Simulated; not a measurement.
Gd: collinear spin orders tried at one geometry (relaxed with r²SCAN+D4), each a single point on a coarse k-mesh and not all checked for lower states; spin gives the starting moment in μB.

A:
```yaml
crystal:
  lattice:
    - [3.62692, 0.00000, 0.00000]
    - [-1.81346, 3.14101, 0.00000]
    - [0.00000, 0.00000, 5.89012]
  atoms:
    - { symbol: Gd, position: [0.33333, 0.66667, 0.75000], spin: 7.9 }
    - { symbol: Gd, position: [0.66667, 0.33333, 0.25000], spin: 7.9 }
```

B:
```yaml
crystal:
  lattice:
    - [3.62692, 0.00000, 0.00000]
    - [-1.81346, 3.14101, 0.00000]
    - [0.00000, 0.00000, 11.78024]
  atoms:
    - { symbol: Gd, position: [0.33333, 0.66667, 0.12500], spin: 7.9 }
    - { symbol: Gd, position: [0.66667, 0.33333, 0.87500], spin: 7.9 }
    - { symbol: Gd, position: [0.33333, 0.66667, 0.62500], spin: -7.9 }
    - { symbol: Gd, position: [0.66667, 0.33333, 0.37500], spin: -7.9 }
```

C:
```yaml
crystal:
  lattice:
    - [5.89012, 0.00000, 0.00000]
    - [0.00000, 3.62692, 0.00000]
    - [0.00000, 0.00000, 6.28201]
  atoms:
    - { symbol: Gd, position: [0.25000, 0.50000, 0.16667], spin: 7.9 }
    - { symbol: Gd, position: [0.75000, 0.50000, 0.83333], spin: 7.9 }
    - { symbol: Gd, position: [0.25000, 0.00000, 0.66667], spin: -7.9 }
    - { symbol: Gd, position: [0.75000, 0.00000, 0.33333], spin: -7.9 }
```

D:
```yaml
crystal:
  lattice:
    - [3.62692, 0.00000, 0.00000]
    - [-1.81346, 3.14101, 0.00000]
    - [0.00000, 0.00000, 5.89012]
  atoms:
    - { symbol: Gd, position: [0.33333, 0.66667, 0.50000], spin: 7.9 }
    - { symbol: Gd, position: [0.66667, 0.33333, 0.00000], spin: -7.9 }
```

### Question
Order them by energy (lowest first) at the level plane-wave PAW r²SCAN+D4.

### Answer
A (0 meV/atom), B (11 meV/atom), D (63 meV/atom), C (111 meV/atom)

Largest site moments (Löwdin): A 7.91, B 7.94, C 7.60, D 7.87 μB.

Caveat: open 4f shells can settle in a state that is not the lowest.

Space group P6_3/mmc (hcp (Mg type)). The cell was relaxed with r²SCAN+D4 under the symmetry of its start. The runs shown start from the moments given; the last run of the workflow is ferromagnetic, chosen from 4 collinear starts compared on coarse meshes (ties went to the first, and starts can fall back to one state), not a proven ground state. Textbook magnetic order: ferromagnetic. The 4f shell is in the valence, and the state reached may lie above the lowest one. No Hubbard U is applied. The pairwise dispersion correction was not fitted to metals. Spin–orbit coupling is left out wherever it is not named.

Potentials: the later of the program's two PAW sets.
